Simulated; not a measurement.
Input:

Input:
```yaml
crystal:
  lattice:
    - [-1.8352538056, -0.8869389411, -6.8250110937]
    - [-0.9722759, -6.7166662992, 0.0]
    - [-4.2159892637, 0.0, 0.0]
  atoms:
    - { symbol: P, position: [0.0390638796, 0.8577079025, 0.3828925537] }
    - { symbol: P, position: [0.9609361204, 0.1422920975, 0.6171074463] }
    - { symbol: I, position: [0.3472586627, 0.7712576154, 0.5730355121] }
    - { symbol: I, position: [0.6527413373, 0.2287423846, 0.4269644879] }
    - { symbol: I, position: [0.8005163995, 0.6831092655, 0.8262951603] }
    - { symbol: I, position: [0.1994836005, 0.3168907345, 0.1737048397] }
kpoints:
  mp_grid: { grid: [4, 4, 7] }
basis: { xc_grid: 2 }
hamiltonian:
  xc: lda
  pseudopotentials: { kind: paw }
scf:
  occupations: { method: gaussian, width: 0.01 }
relax:
  f_tol: 0.002
  max_steps: 60
  cell: { stress_tol: 0.008 }
output: { eigenvalues: true }
```

Output (shortened):

```
Pseudopotential: P, paw, valence charge 5
Pseudopotential: I, paw, valence charge 17
Functional definition: SPW92
Crystal: 6 atoms, lattice volume = 193.267 Å³
Basis set: ecut = 420 eV, 3761 PW (Γ), exchange–correlation on 96×96×60 points (8 copies of the dense FFT grid, shifted against one another)
Bands: 47, of which v1, the nominal top of the filled ones, is band 39 counted from 1 (38 counted from 0)
Symmetry: 2 space group operations
Space group: P-1 (ITA 2), of the structure as read, at distance tolerance 5.8e-5 Å
k-points: 58 of 112
SCF 1 converged in 7 iterations: F = -30875.501464 eV  dr2 = 2.32e-8
relax step   1: F+E_penalty+E_count = -30875.50146436 eV  Δ(F+E_penalty+E_count) = +0.000e0 eV  max|allowed force component| = 1.561e-2 eV/Å  Δτ_max = 0.0000 Å  P = +0.001 GPa  Ω = 193.267 Å³  (7 SCF iters, dr2 threshold 1.00e-7 eV, accepted)
Crystal: 6 atoms, lattice volume = 193.000 Å³
Basis set: ecut = 420 eV, 3755 PW (Γ), exchange–correlation on 96×96×60 points (8 copies of the dense FFT grid, shifted against one another)
SCF 2 converged in 5 iterations: F = -30875.501535 eV  dr2 = 1.02e-8
relax step   2: F+E_penalty+E_count = -30875.50153479 eV  Δ(F+E_penalty+E_count) = -7.043e-5 eV  max|allowed force component| = 8.746e-3 eV/Å  Δτ_max = 0.0064 Å  P = -0.005 GPa  Ω = 193.000 Å³  energy of the carried Pulay correction = +6.056e-5 eV  (5 SCF …
Crystal: 6 atoms, lattice volume = 193.036 Å³
Basis set: ecut = 420 eV, 3753 PW (Γ), exchange–correlation on 96×96×60 points (8 copies of the dense FFT grid, shifted against one another)
SCF 3 converged in 5 iterations: F = -30875.501580 eV  dr2 = 2.78e-9
relax step   3: F+E_penalty+E_count = -30875.50157969 eV  Δ(F+E_penalty+E_count) = -4.490e-5 eV  max|allowed force component| = 5.076e-3 eV/Å  Δτ_max = 0.0036 Å  P = -0.002 GPa  Ω = 193.036 Å³  energy of the carried Pulay correction = +5.217e-5 eV  (5 SCF …
Crystal: 6 atoms, lattice volume = 193.078 Å³
Basis set: ecut = 420 eV, 3751 PW (Γ), exchange–correlation on 96×96×60 points (8 copies of the dense FFT grid, shifted against one another)
SCF 4 converged in 5 iterations: F = -30875.501579 eV  dr2 = 1.32e-9
relax step   4: F+E_penalty+E_count = -30875.50157929 eV  Δ(F+E_penalty+E_count) = +3.925e-7 eV  max|allowed force component| = 5.321e-3 eV/Å  Δτ_max = 0.0016 Å  P = -0.007 GPa  Ω = 193.078 Å³  energy of the carried Pulay correction = +4.275e-5 eV  (5 SCF …
Crystal: 6 atoms, lattice volume = 193.176 Å³
SCF 5 converged in 7 iterations: F = -30875.501581 eV  dr2 = 5.61e-11
relax step   5: F+E_penalty+E_count = -30875.50158072 eV  Δ(F+E_penalty+E_count) = -1.423e-6 eV  max|allowed force component| = 4.830e-3 eV/Å  Δτ_max = 0.0062 Å  P = -0.005 GPa  Ω = 193.176 Å³  energy of the carried Pulay correction = +2.049e-5 eV  (7 SCF …
Crystal: 6 atoms, lattice volume = 193.104 Å³
Basis set: ecut = 420 eV, 3759 PW (Γ), exchange–correlation on 96×96×60 points (8 copies of the dense FFT grid, shifted against one another)
SCF 6 converged in 6 iterations: F = -30875.501605 eV  dr2 = 5.27e-10
relax step   6: F+E_penalty+E_count = -30875.50160502 eV  Δ(F+E_penalty+E_count) = -2.430e-5 eV  max|allowed force component| = 2.738e-3 eV/Å  Δτ_max = 0.0027 Å  P = -0.003 GPa  Ω = 193.104 Å³  energy of the carried Pulay correction = +3.693e-5 eV  (6 SCF …
Crystal: 6 atoms, lattice volume = 193.102 Å³
SCF 7 converged in 6 iterations: F = -30875.501610 eV  dr2 = 8.05e-11
relax step   7: F+E_penalty+E_count = -30875.50161043 eV  Δ(F+E_penalty+E_count) = -5.407e-6 eV  max|allowed force component| = 1.042e-3 eV/Å  Δτ_max = 0.0018 Å  P = -0.001 GPa  Ω = 193.102 Å³  energy of the carried Pulay correction = +3.726e-5 eV  (6 SCF …
Crystal: 6 atoms, lattice volume = 193.102 Å³
SCF 8 converged in 7 iterations: F = -30875.501577 eV  dr2 = 1.18e-12
relax step   8: F+E_penalty+E_count = -30875.50157687 eV  Δ(F+E_penalty+E_count) = +3.356e-5 eV  max|allowed force component| = 1.061e-3 eV/Å  Δτ_max = 0.0000 Å  P = -0.001 GPa  Ω = 193.102 Å³  stress off target by 3.37e-3 GPa  SCF on the basis re-selected at …
SCF converged after 7 iterations
Free energy (F): -30875.501577 eV
Harris-Foulkes:  -30875.501577 eV  (|F-HF|=0.00e0)
Internal energy: -30875.501577 eV  (E = F + TS)
E sigma→0 (E₀):  -30875.501577 eV
Fermi energy:    6.842716 eV
--- Per-component energies (eV) ---
  E_band       = -1515.635110
  E_kinetic    = 898.174732
  E_local      = -8013.746148  (includes V_loc(G=0)·N_el)
  E_nonlocal   = -274.691831
  E_hartree    = 4099.258756
  E_xc         = -630.429454
  E_vxc        = -634.845455  (∫ρ·V_xc dr)
  E_paw        = -19716.228809  (= ΣΔE_a)
  E_vpaw       = -1689.044241  (= ΣTr[D̂ρ^β])
  E_aug_tail   = 0.000252  (compensation charges beyond the density's cutoff)
  E_ewald      = -7241.198637
  E_core_change = 3.359563  (= ΣΔE_core)
  E_smearing   =  0.000000  (= −TS)
  E_closure    = 0.000000  (closes the sum)
  Σ components = -30875.501577   (vs F -30875.501577, Δ=0.00e0)
--- Forces (eV/Å), atoms counted from 1 ---
  atom   1  P     -0.00057842    -0.00106058    -0.00007338
  atom   2  P      0.00057842     0.00106058     0.00007338
  atom   3  I      0.00014282     0.00022411     0.00001609
  atom   4  I     -0.00014282    -0.00022411    -0.00001609
  atom   5  I     -0.00015011    -0.00073781     0.00018496
  atom   6  I      0.00015011     0.00073781    -0.00018496
  max |Σ_I F_I| component: 0.00e0 eV/Å
--- Stress (GPa, compression-positive) ---
       -0.002743      -0.001001      -0.001094
       -0.001001      -0.000991       0.000078
       -0.001094       0.000078       0.002040
  P = ⅓ Tr σ = -0.0006 GPa (-0.006 kbar)
--- Band table (eV; the first three rows and the last of 58) ---
  k-point 0: bands = ["-38.7438", "-38.7435", "-38.6875", "-38.6875", "-38.6683", "-38.6681", "-38.6583", "-38.6582", "-38.6081", "-38.6079", "-38.6033", "-38.6029", "-38.4476", "-38.4473", "-38.4472", "-38.4468", "-38.3827", "-38.3824", "-38.3824", …
  k-point 1: bands = ["-38.7438", "-38.7435", "-38.6875", "-38.6875", "-38.6682", "-38.6680", "-38.6583", "-38.6582", "-38.6081", "-38.6079", "-38.6032", "-38.6029", "-38.4476", "-38.4473", "-38.4472", "-38.4468", "-38.3827", "-38.3824", "-38.3824", …
  k-point 2: bands = ["-38.7438", "-38.7436", "-38.6875", "-38.6875", "-38.6682", "-38.6680", "-38.6582", "-38.6581", "-38.6080", "-38.6079", "-38.6032", "-38.6028", "-38.4476", "-38.4473", "-38.4470", "-38.4468", "-38.3826", "-38.3824", "-38.3824", …
  k-point 57: bands = ["-38.7439", "-38.7436", "-38.6875", "-38.6874", "-38.6682", "-38.6680", "-38.6582", "-38.6581", "-38.6080", "-38.6078", "-38.6031", "-38.6028", "-38.4476", "-38.4474", "-38.4469", "-38.4467", "-38.3826", "-38.3826", "-38.3822", …
--- Relaxed structure (7 steps of the walk, 7 accepted, 1 SCFs on fresh bases) ---
  F+E_penalty+E_count = -30875.50157687 eV   max|allowed force component| = 1.061e-3 eV/Å   (the final SCF, on the basis selected at the relaxed cell)
  cell:  # Å, volume = 193.1022 Å³
    - [-1.8301416019625814, -0.8849918415927385, -6.825234491352193]
    - [-0.9887067881141743, -6.724344492764556, 0.00806056255287021]
    - [-4.207881100680956, -0.01148721939458155, 0.0024704605731203084]
  atoms:
    - { symbol: P, position: [0.03845735845819925, 0.8588679196053461, 0.38146571855981903] }
    - { symbol: P, position: [0.9615426415418005, 0.14113208039465364, 0.6185342814401813] }
    - { symbol: I, position: [0.3474832698321568, 0.7713436248945382, 0.5709265317631359] }
    - { symbol: I, position: [0.6525167301678431, 0.22865637510546152, 0.42907346823686393] }
    - { symbol: I, position: [0.8006478405514217, 0.6822304911282948, 0.8254427726202161] }
    - { symbol: I, position: [0.19935215944857793, 0.3177695088717052, 0.17455722737978396] }
```

Cost: about 4 core-minutes (a rough figure) on shared cores.

The workflow started from an entry of the Crystallography Open Database (COD, 120 K). This is its second relaxation: the input cell is already relaxed, not the measured one, so the small change in volume says nothing about agreement with experiment. Whether it is the stable phase at ambient conditions was not checked. Symmetry was held in the LDA relaxation; whether a distortion lowers the energy is not shown. A crystal of weakly bound molecules computed without a dispersion correction: the cell and the soft elastic constants depend strongly on that. Spin–orbit coupling is left out wherever it is not named.

Potentials: the later of the program's two PAW sets.

The program is a plane-wave DFT code.
